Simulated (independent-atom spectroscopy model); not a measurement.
# Electron backscattering and penetration of Ho₆Zn₂₃

Material: Ho₆Zn₂₃, density 8.451 g/cm³ (from a DFT-relaxed cell). Monte Carlo simulation with 6000 electron tracks, free-atom Dirac elastic cross sections and the Joy-Luo stopping power; no straggling, secondaries or channelling.

Beam tilt 0° from the normal.

| beam (keV) | backscatter coefficient | mean exit energy / beam energy | depth holding 99 % of tracks (nm) | median deposition depth (nm) | radius holding 90 % of exits (nm) |
| --- | --- | --- | --- | --- | --- |
| 3 | 0.35 | 0.71 | 61 | 18 | 29 |
| 25 | 0.36 | 0.72 | 1600 | 480 | 880 |
| 50 | 0.37 | 0.73 | 5000 | 1500 | 2800 |

Run: 2.2 s of CPU time on 1 thread of Intel(R) Xeon(R) Processor @ 2.60GHz (shared host), peak memory 0.87 GiB.
